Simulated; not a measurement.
A run. Input:

Input:
```yaml
crystal:
  lattice:
    - [1.3763878051, 0.7946578698, 6.6571020798]
    - [-1.3763878051, 0.7946578698, 6.6571020798]
    - [0.0, -1.5893157396, 6.6571020798]
  atoms:
    - { symbol: Re, position: [0.0, 0.0, 0.0] }
    - { symbol: Re, position: [0.2222183039, 0.2222183039, 0.2222183039] }
    - { symbol: Re, position: [0.7777816961, 0.7777816961, 0.7777816961] }
kpoints:
  mp_grid: { grid: [17, 17, 17] }
  band_path:
    path:
      - [[0.0, 0.0, 0.0], [0.5, 0.5, 0.5], [0.8238338784, 0.1761661216, 0.5]]  # Γ-T-H_2
      - [[0.5, -0.1761661216, 0.1761661216], [0.5, 0.0, 0.0], [0.0, 0.0, 0.0], [0.3380830608, -0.3380830608, 0.0]]  # H_0-L-Γ-S_0
      - [[0.6619169392, 0.0, 0.3380830608], [0.5, 0.0, 0.5], [0.0, 0.0, 0.0]]  # S_2-F-Γ
    npoints: 16
basis: { xc_grid: 2 }
hamiltonian:
  xc: pbesol
  pseudopotentials: { kind: paw }
scf:
  n_extra_bands: 8
  convergence: { dr2_threshold: 0.0000000001 }
  occupations: { method: gaussian, width: 0.1 }
checkpoint: { write: metal.run }
output:
  forces: true
  stress: true
  eigenvalues: true
  cutoff_correction: 700 eV
  dos:
    e_range: [-15.0, 12.0]
    de: 0.05
    nscf_kmesh: { grid: [26, 26, 26] }
    projected: { site_lists: { cell: [Re] } }
```

Output (shortened):

```
basis.fft_grid_basis auto: the FFT boxes are laid along the combinations [[1, 0, -1], [0, 1, -1], [0, 0, 1]] of the cell's own vectors, 2.753, 2.753 and 6.844 …
Pseudopotential: Re, paw, valence charge 15
Functional definition: PBEsol
Crystal: 3 atoms, lattice volume = 43.688 Å³
Basis set: ecut = 420 eV, 863 PW (Γ), FFT grids on a1−a3, a2−a3, a3, exchange–correlation on 40×40×96 points (8 copies of the dense FFT grid, shifted against one another)
Bands: 31, of which v1, the nominal top of the filled ones, is band 23 counted from 1 (22 counted from 0)
Symmetry: 12 space group operations
Space group: R-3m (ITA 166), of the structure as read, at distance tolerance 3.5e-5 Å
k-points: 489 of 4913
SCF iter   1: F=—  HF=-32211.711578 eV  |F-HF|=—  |Δ(HF+E_count)|=         —  Δρ=7.75e-3  dr2=7.56e-3  ethr=1.77e-3  ⟨swp⟩=5.3  Hψ=63821  notcnv=0  defer=7
preconditioner: auto → Kerker (q_TF=auto, 2.742 Å⁻¹)
SCF iter   2: F=—  HF=-32211.713165 eV  |F-HF|=—  |Δ(HF+E_count)|=   1.59e-3  Δρ=4.45e-3  dr2=2.72e-3  ethr=1.68e-5  ⟨swp⟩=1.4  Hψ=20128  notcnv=0  defer=8
SCF iter   3: F=—  HF=-32211.713725 eV  |F-HF|=—  |Δ(HF+E_count)|=   5.60e-4  Δρ=3.20e-4  dr2=3.99e-5  ethr=6.05e-6  ⟨swp⟩=1.9  Hψ=19052  notcnv=0  defer=8
SCF iter   4: F=—  HF=-32211.713722 eV  |F-HF|=—  |Δ(HF+E_count)|=   2.85e-6  Δρ=4.70e-5  dr2=7.61e-7  ethr=8.87e-8  ⟨swp⟩=1.9  Hψ=20162  notcnv=0  defer=8
SCF iter   5: F=—  HF=-32211.713722 eV  |F-HF|=—  |Δ(HF+E_count)|=   4.09e-8  Δρ=1.45e-5  dr2=7.91e-8  ethr=1.69e-9  ⟨swp⟩=1.7  Hψ=19101  notcnv=0  defer=8
SCF iter   6: F=—  HF=-32211.713722 eV  |F-HF|=—  |Δ(HF+E_count)|=   6.77e-9  Δρ=1.75e-6  dr2=1.69e-9  ethr=1.76e-10  ⟨swp⟩=1.9  Hψ=22295  notcnv=0  defer=8
SCF iter   7: F=-32211.713722 eV  HF=-32211.713722 eV  |F-HF|=0.00e0  |Δ(HF+E_count)|=  1.89e-10  Δρ=2.67e-7  dr2=1.84e-11  ethr=1.00e-12  ⟨swp⟩=7.4  Hψ=54567  notcnv=0
SCF 1 converged in 7 iterations: F = -32211.713722 eV  dr2 = 1.84e-11
NSCF: frozen V_eff on 115 k-points
NSCF: frozen V_eff on 1652 k-points
SCF converged after 7 iterations
Free energy (F): -32211.713722 eV
Harris-Foulkes:  -32211.713722 eV  (|F-HF|=0.00e0)
Internal energy: -32211.701740 eV  (E = F + TS)
E sigma→0 (E₀):  -32211.707731 eV
Entropy (-TS):   -0.011981 eV (-3.994 meV/atom)
Estimated correction to a cutoff of 700 eV: -0.009364 eV
Fermi energy:    24.175513 eV
--- Per-component energies (eV) ---
  E_band       = -209.485836
  E_kinetic    = 1626.314870
  E_local      = -2253.466771  (includes V_loc(G=0)·N_el)
  E_nonlocal   = 152.300642
  E_hartree    = 807.853155
  E_xc         = -1204.840341
  E_vxc        = -913.536565  (∫ρ·V_xc dr)
  E_paw        = -25592.826230  (= ΣΔE_a)
  E_vpaw       = -436.804074  (= ΣTr[D̂ρ^β])
  E_aug_tail   = -0.000233  (compensation charges beyond the density's cutoff)
  E_ewald      = -5747.736617
  E_core_change = 0.699785  (= ΣΔE_core)
  E_smearing   = -0.011981  (= −TS)
  E_closure    = 0.000000  (closes the sum)
  Σ components = -32211.713722   (vs F -32211.713722, Δ=0.00e0)
  [band-id]    e_kinetic+e_local+e_nonlocal+2·e_hartree+e_vxc+e_vpaw+e_augmentation_tail = -209.485820   (vs E_band -209.485836, Δ=1.55e-5)
--- Forces (eV/Å), atoms counted from 1 ---
  atom   1  Re     0.00000000     0.00000000     0.00000000
  atom   2  Re     0.00000000     0.00000000    -0.00100684
  atom   3  Re     0.00000000     0.00000000     0.00100684
  max |Σ_I F_I| component: 0.0 eV/Å
--- Stress (GPa, compression-positive) ---
        0.001263       0.000000       0.000000
        0.000000       0.001263       0.000000
        0.000000       0.000000       0.009721
  P = ⅓ Tr σ = 0.0041 GPa (0.041 kbar)
--- Band table (eV; the first three rows and the last of 489) ---
  k-point 0: bands = ["-55.6651", "-55.5612", "-55.5241", "-17.9024", "-17.8633", "-17.0911", "-17.0911", "-17.0171", "-17.0171", "-16.8992", "-16.8992", "-16.8845", "14.1547", "17.2403", "17.2970", "22.1935", "22.1935", "22.3686", "22.4084", "22.5487", …
  k-point 1: bands = ["-55.6617", "-55.5590", "-55.5219", "-17.9064", "-17.8485", "-17.1203", "-17.1001", "-17.0436", "-17.0260", "-16.9337", "-16.9043", "-16.8905", "14.3026", "17.3708", "17.4537", "21.8507", "22.0070", "22.2302", "22.3042", "22.4474", …
  k-point 2: bands = ["-55.6520", "-55.5526", "-55.5156", "-17.9064", "-17.8217", "-17.2036", "-17.1256", "-17.1155", "-17.0513", "-17.0312", "-16.9190", "-16.9076", "14.7306", "17.7364", "17.8927", "21.1647", "21.4402", "21.8848", "22.2247", "22.6162", …
  k-point 488: bands = ["-55.6507", "-55.5862", "-55.5057", "-18.1793", "-17.2645", "-17.2291", "-17.1375", "-17.1200", "-16.9896", "-16.9801", "-16.9451", "-16.9303", "15.4822", "15.5943", "17.5412", "21.6965", "21.8477", "22.1218", "22.3574", "22.5889", …
```

Cost: very roughly 110 core-seconds on shared cores.

The workflow started from a Materials Project entry (that database holds measured and hypothetical structures alike); the Crystallography Open Database copy checked does not list it. It is not the phase usual at ambient conditions (space group No. 194). The PBEsol relaxation kept the symmetry of its start; of distortions, only those at the zone centre were tested. No spin polarisation was allowed. Spin–orbit coupling is left out wherever it is not named.

Potentials: the later of the program's two PAW sets.

The program is a plane-wave DFT code.
